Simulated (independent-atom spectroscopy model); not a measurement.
Model calculation of the angle-resolved photoelectron peak ratio of a uniform film on a substrate, with effective attenuation lengths from TPP-2M inelastic mean free paths (nominal band gaps) corrected for elastic scattering by the single-scattering albedo, Dirac-Hartree-Slater cross sections, magic-angle geometry in the dipole approximation. Angles are from the surface normal. Film GaAs (4.72 g/cm³) on SiO₂ (2.2 g/cm³), photon energy 1486.7 eV, peaks Ga 2p3/2 (film) and O 1s (substrate).

Attenuation lengths: 0.873 nm for the film peak in the film, 1.84 nm for the substrate peak in the film and 2.59 nm in the substrate.

Task: The model is R = R∞·[1 − exp(−d/(L_f cos θ))]/exp(−d/(L_s cos θ)), with L_f and L_s the lengths of the film and substrate peaks in the film, and R∞ = 1.097 the ratio of the two bulk signals. How thick is the film?

| emission angle (°) | film/substrate ratio |
| --- | --- |
| 0 | 27.1 |
| 10 | 28.4 |
| 20 | 33.3 |
| 30 | 44.5 |
| 40 | 72.2 |
| 45 | 102 |
| 50 | 161 |
| 55 | 294 |

Result: d = 5.9 nm. At normal emission 1 − exp(−d/L_f) = 0.999 and exp(−d/L_s) = 0.0405, which gives R ≈ 27.1.
